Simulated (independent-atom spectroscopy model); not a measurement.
**Data sheet for HoCo₂ from an independent-atom model**

Density 10.41 g/cm³ (from a DFT-relaxed cell); formula mass 283 g/mol; mass fractions Ho 58.3 %, Co 41.7 %.

**Neutron scattering length density.** Calculated from tabulated bound coherent scattering lengths (real part) and cross sections, with absorption scaled as 1/v; nuclear scattering only. The tabulated length and coherent cross section of Ho come from different measurements.

Wavelength 10 Å.

| Item | Value |
| --- | --- |
| Scattering length density | 2.97 × 10⁻⁶ Å⁻² |
| Absorption coefficient | 17.1 cm⁻¹ |
| Incoherent coefficient | 0.221 cm⁻¹ |
| N × coherent cross section (no crystal structure) | 0.213 cm⁻¹ |
| 1/e length, absorption and incoherent | 0.576 mm |
| X-ray scattering length density at Cu Kα (rₑNΣf₁, Henke) | 62.8 × 10⁻⁶ Å⁻² |

**Ion backscattering.** Calculated for a thin film: kinematic factor at the mean atomic weight, Rutherford cross section in the laboratory frame with L'Ecuyer screening, area = atoms × cross section. Energy loss, isotope splitting and nuclear resonances are left out, resolution is ideal, and atoms about as light as the ion give no peak.

Conditions: 0.3 MeV ¹H ions, scattering angle 170°.

```tsv
energy (keV)	assignment	relative intensity	kinematic factor	cross section (b/sr)
280.3	Co	33.5	0.9344	10.5
292.8	Ho	100.0	0.9760	62.7
```
